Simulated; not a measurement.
A relaxed cell of AgPtO₃ is given with its symmetry left out. The cell was found from a structure generator's guess, not taken from experiment.

These are results of DFT PBE, scalar-relativistic, plane waves, PAW, not measurements. Cutoff 420 eV, Γ-centred mesh, Gaussian smearing, no spin polarisation.

```yaml
crystal:
  lattice:
    - [6.23736, 0.00000, 0.00000]
    - [-3.11868, 5.40171, 0.00000]
    - [0.00000, 0.00000, 5.60367]
  atoms:
    - { symbol: Ag, position: [0.33333, 0.66667, 0.75000] }
    - { symbol: Ag, position: [0.66667, 0.33333, 0.25000] }
    - { symbol: Pt, position: [0.00000, 0.00000, 0.00000] }
    - { symbol: Pt, position: [0.00000, 0.00000, 0.50000] }
    - { symbol: O, position: [0.86686, 0.73371, 0.25000] }
    - { symbol: O, position: [0.13314, 0.86686, 0.75000] }
    - { symbol: O, position: [0.26629, 0.13314, 0.25000] }
    - { symbol: O, position: [0.13314, 0.26629, 0.75000] }
    - { symbol: O, position: [0.86686, 0.13314, 0.25000] }
    - { symbol: O, position: [0.73371, 0.86686, 0.75000] }
```

Energies over the elements count from the elements' standard structures at the same level (O₂ as a molecule), with no fitted energy shifts.

(1) What space group does it have?

(2) What is its formation energy per atom?

(3) Is it a metal?

(4) From what recipe could a structure generator have reached it?

## Answers

(1) P6_3/mmc (No. 194). Conventional cell: a = 6.237 Å, c = 5.604 Å. Ag has 3 O at 2.16 Å; Pt has 6 O at 2.01 Å; O is surrounded by 2 Pt at 2.01 Å, 1 Ag at 2.16 Å and 2 O at 2.49 Å.

(2) −0.19 eV/atom.

(3) Yes, bands cross the Fermi level on the 6×6×6 mesh.

(4) One such recipe: species swapped into a database cell of CsNiF3 (P6_3/mmc, No. 194). Other recipes can lead to the same cell.

The last run used a 6×6×6 mesh for its 10-atom cell and Gaussian smearing of 0.10 eV. These runs have no spin–orbit coupling, which can matter for Pt. Symmetry constrained the relaxation, so the result can be a saddle point. Another cell of the same search, in Cmmm, lies 164 meV/atom lower, so this cell isn't the stable form at this level.

Wall times with 10 atoms in the input, where recorded: PBE single point, 30 s; PBE cell relaxation (3 runs), 51 s to 6.4 min each. They ran on one thread of Arm Neoverse V1. Launch command: `dft run input.yaml --threads 1 --pin off --max-ram 2560MiB --backend cpu --events-out ev --progress --plain --runs-dir out`. This isn't a like-for-like benchmark. The hosts were shared, and the program was a development build.
